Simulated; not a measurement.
**As₂S and its competing phases**

Level of theory: DFT PBE, scalar-relativistic, plane waves, PAW. Settings: cutoff 420 eV, Γ-centred meshes spaced at most about 0.3 Å⁻¹, and about 0.25 Å⁻¹ or finer for metals (2π included), Gaussian smearing. No spin polarisation.

Formation energies are uncorrected and refer to the elements' standard structures at the same level.

All energies are static (0 K, no zero-point motion). No dispersion correction is applied, so the spacing and binding between layers, chains or molecules are poorly described (AsS P2_1/c). The reference forms of As and S are held partly by dispersion forces, which this level lacks.

The competitors are the elements and 5 reference phases of this chemical system (from databases or known types: As2S3, As4S3, As4S5, As8S9, AsS), relaxed at the same level; other known phases may be missing.

The candidate was reached from: TmSi2 type (P6/mmm).

```xyz
3
Lattice="4.5060 0.0000 0.0000 -2.2530 3.9023 0.0000 0.0000 0.0000 3.1999" Properties=species:S:1:pos:R:3 pbc="T T T"
As    0.0000    2.6015    1.5999
As    2.2530    1.3008    1.5999
S     0.0000    0.0000    0.0000
```

Problem. Where does it stand against these competitors?

Solution. Not stable. Its formation energy is 0.524 eV/atom. The lowest competing mixture at this composition is this:

| phase | space group | source | share of atoms | ΔE_f (eV/atom) |
| --- | --- | --- | --- | --- |
| As | - | element | 0.3333 | -0.0010 |
| AsS | P2_1/c (No. 14) | Materials Project | 0.6667 | -0.147 |

The lowest database cell of As (-0.0010) lies slightly below the reference, hence the non-zero entry.

The mixture lies at -0.098 eV/atom, and the candidate lies 0.62 eV/atom above it. The candidate matches no cell in the subsets of the Crystallography Open Database and the Materials Project at hand. The margin is far too high for a likely synthesis. It holds As–As nets (shortest 2.60 Å).
